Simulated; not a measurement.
**A run on CdPd that went wrong**

Someone meant to compute CdPd with PBE, plane waves and PAW and wrote this input.

```yaml
crystal:
  lattice:
    - [3.0276, 0.0, 0.0]
    - [0.0, 3.0276, 0.0]
    - [0.0, 0.0, 3.631]
  atoms:
    - { symbol: Cd, position: [0.0, 0.0, 0.0] }
    - { symbol: Pd, position: [0.5, 0.5, 0.5] }
basis:
  ecutwfc: 420
kpoints:
  mp_grid: { grid: [14, 14, 12] }
hamiltonian:
  xc: pbe
scf:
  occupations: { method: fixed }
output:
  forces: true
  stress: true
  eigenvalues: true
```

From the log (HF is the Harris–Foulkes energy, dr2 the density residual in eV):

```text
Pseudopotential: Cd, paw, valence charge 20, recommended cutoff 420 eV (normal)
Pseudopotential: Pd, paw, valence charge 18, recommended cutoff 420 eV (normal)
Crystal: 2 atoms, lattice volume = 33.283 Å³
Basis set: ecut = 420 eV, 621 PW (Γ), exchange–correlation on 48×48×50 points (8 copies of the dense FFT grid, shifted against one another)
Bands: 23, of which v1, the nominal top of the filled ones, is band 19 counted from 1 (18 counted from 0)
Symmetry: 16 space group operations
Space group: P4/mmm (ITA 123), of the structure as read, at distance tolerance 3.2e-5 Å
k-points: 252 of 2352
Initial density: superposition of atomic densities, corrected by the library's trained network
SCF iter   1: HF=-15227.527056 eV  Δρ=1.16e-2  dr2=4.35e-2
SCF iter   2: HF=-15227.530068 eV  Δρ=1.22e-2  dr2=5.53e-2
SCF iter   3: HF=-15227.518769 eV  Δρ=3.26e-3  dr2=1.61e-3
SCF iter   4: HF=-15227.518554 eV  Δρ=6.61e-4  dr2=6.47e-5
SCF iter   5: HF=-15227.518534 eV  Δρ=1.63e-4  dr2=2.68e-6
SCF iter   6: HF=-15227.518534 eV  Δρ=3.02e-5  dr2=1.17e-7
SCF iter   7: F=-15227.518534 eV  HF=-15227.518534 eV  Δρ=6.19e-6  dr2=4.27e-9
WARN: a fill by count may have filled part of one level: at k-index 247 the highest filled band, 19.620344 eV, and the lowest empty band, 19.620344 eV, stand 1.066e-14 eV apart, within the solve's uncertainty, 3.162e-4 eV. If they are one level, whatever splits it, however little, can move the result …
SCF 1 converged in 7 iterations: F = -15227.518534 eV  dr2 = 4.27e-9
SCF converged after 7 iterations
Free energy (F): -15227.518534 eV
E sigma→0 (E₀):  -15227.518534 eV
Fermi energy:    22.502006 eV
--- Forces (eV/Å), atoms counted from 1 ---
  atom   1  Cd    -0.00000000     0.00000000     0.00000000
  atom   2  Pd     0.00000000    -0.00000000     0.00000000
--- Stress (GPa, compression-positive) ---
       11.468981       0.000000       0.000000
        0.000000      11.468981       0.000000
        0.000000       0.000000       4.665852
  P = ⅓ Tr σ = 9.2013 GPa (92.013 kbar)
```

Question: The run converged, but its numbers aren't those of the intended crystal and state. Why?

Answer: The fault is fixed occupations on a metal. Bands cross the Fermi level, so no fixed count of filled bands holds at every k-point. The cure is a smearing.

The change to the input:

```diff
 scf:
-  occupations: { method: fixed }
+  occupations: { method: gaussian, width: 0.1 }
```

With the mended input the run converges and gives a pressure of 6.13 GPa, no gap. The faulty run's energy lay 293 meV per atom higher. The faulty run also carried warnings: band overlap at count; metallic iterate.

Time and hardware: of two timed runs behind this (PBE single point; inputs of 2 atoms), the shorter took 5.5 s of wall time and the longer 5.7 s, on 2 threads (processor not recorded). The program was a development build.
